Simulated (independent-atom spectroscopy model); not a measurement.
Calculated thin-foil intensities (RBEB ionisation, xraylib yields and rates) for an ideal detector. Only a fixed set of main lines is modelled (Kα, Kβ; from Sc Lℓ, Lη, Lα, Lβ1-4,6,15, Lγ1-3; from Gd Mα and Mβ, which are rough), and Siegbahn partners within 80 eV are merged at their weighted mean. Lines under 0.5 % are left out. Conditions: 100 keV beam, spectrum up to 20 keV.

Q: Every element of the compound shows at least one peak. Which elements are present, and in what ratio?

| energy (keV) | relative intensity |
| --- | --- |
| 0.500 | 4.1 |
| 0.510 | 1.2 |
| 0.525 | 100.0 |
| 0.572 | 25.8 |
| 0.581 | 8.1 |
| 0.652 | 1.8 |
| 1.522 | 78.4 |
| 1.570 | 20.3 |
| 5.412 | 45.4 |
| 5.947 | 5.8 |
| 6.545 | 1.8 |
| 7.411 | 41.4 |
| 8.313 | 3.3 |
| 8.402 | 17.1 |
| 8.537 | 4.4 |
| 8.757 | 7.1 |
| 9.780 | 3.0 |
| 10.121 | 1.9 |

In this model the signal per atom, relative to the largest, is 0.579 for the peak at 5.412, 0.319 for the peak at 0.525, 1.00 for the peak at 1.522.

A: YbCrO₄. Assignments: 0.500 Cr Lℓ, 0.510 Cr Lη, 0.525 O Kα1,2, 0.572 Cr Lα1,2, 0.581 Cr Lβ1, 0.652 Cr Lβ3,4, 1.522 Yb Mα1,2, 1.570 Yb Mβ, 5.412 Cr Kα1,2, 5.947 Cr Kβ1,3, 6.545 Yb Lℓ, 7.411 Yb Lα1,2, 8.313 Yb Lβ4, 8.402 Yb Lβ1, 8.537 Yb Lβ3, 8.757 Yb Lβ2,15, 9.780 Yb Lγ1, 10.121 Yb Lγ2,3. Intensity over signal per atom gives Cr 45.4/0.579 ≈ 78, O 100.0/0.319 ≈ 310, Yb 78.4/1.00 ≈ 78, in the ratio 1 : 4 : 1.
